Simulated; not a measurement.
With HSE06 (plane waves, PAW), TaAs₂ in the monoclinic phase (C2/m; Ta on 4i, As on 4i, As on 4i) relaxes to a = 9.338 Å, b = 3.394 Å, c = 7.769 Å, β = 119.8°.

Electronic character: no gap, with almost no states at the Fermi level (zero-gap or semimetallic).

Bader charges are Ta +1.38, As -0.87 to -0.51 e.

The workflow started from a Materials Project entry (that database holds measured and hypothetical structures alike); the Crystallography Open Database copy checked does not list it. Whether it is the stable phase at ambient conditions was not checked. The cell was relaxed with HSE06 under the symmetry of its start; its stability against distortions is not shown here. No spin polarisation was allowed. The hybrid run found no gap, on a coarse k-mesh. Scalar-relativistic: spin–orbit coupling is off unless named, which matters more the heavier the elements.

Potentials: the later of the program's two PAW sets.
